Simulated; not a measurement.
BeSe:
```yaml
crystal:
  lattice:
    - [0.00000, 2.54068, 2.54068]
    - [2.54068, 0.00000, 2.54068]
    - [2.54068, 2.54068, 0.00000]
  atoms:
    - { symbol: Be, position: [0.00000, 0.00000, 0.00000] }
    - { symbol: Se, position: [0.75000, 0.75000, 0.75000] }
```

Tensor components refer to the Cartesian frame of this cell.

Question: Give the high-frequency dielectric tensor and the Born effective charge tensors of the independent atoms from DFPT, the unnamed program at the LDA level (PAW).

Answer: 
ε∞:
```
6.11  0.00  0.00
0.00  6.11  0.00
0.00  0.00  6.11
```
Z* of atom 1 (Be), rows: field, columns: displacement, in e:
```
1.48  0.00  0.00
0.00  1.48  0.00
0.00  0.00  1.48
```
Z* of atom 2 (Se), rows: field, columns: displacement, in e:
```
-1.48   0.00   0.00
 0.00  -1.48   0.00
 0.00   0.00  -1.48
```

Space group F-43m (zinc blende). The LDA relaxation kept the symmetry of its start. Scalar-relativistic: spin–orbit coupling is off unless named, which matters more the heavier the elements.

Potentials: the earlier of the program's two PAW sets. The files were generated under PBE; for other functionals the program regenerates the frozen cores, and for LDA and PBEsol the local potential too.
